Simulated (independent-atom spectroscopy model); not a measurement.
## HgAsPd₅: ion backscattering

Material: HgAsPd₅, density 11.692 g/cm³ (from a DFT-relaxed cell). Calculated for a thin film: kinematic factor at the mean atomic weight, Rutherford cross section in the laboratory frame with L'Ecuyer screening, area = atoms × cross section. Energy loss, isotope splitting and nuclear resonances are left out, resolution is ideal, and atoms about as light as the ion give no peak.

Conditions: 2 MeV ⁴He ions, scattering angle 165°.

| energy (keV) | assignment | relative intensity | kinematic factor | cross section (b/sr) |
| --- | --- | --- | --- | --- |
| 1621 | As | 10.3 | 0.8104 | 1.44 |
| 1725 | Pd | 100.0 | 0.8625 | 2.81 |
| 1849 | Hg | 60.1 | 0.9245 | 8.43 |

Problem. How do the shares of the listed intensity compare with the atomic fractions?

Solution. Pd: 58.7 % of the intensity, 71.4 % of the atoms; Hg: 35.3 % of the intensity, 14.3 % of the atoms; As: 6.0 % of the intensity, 14.3 % of the atoms. The Rutherford cross section grows roughly as Z².
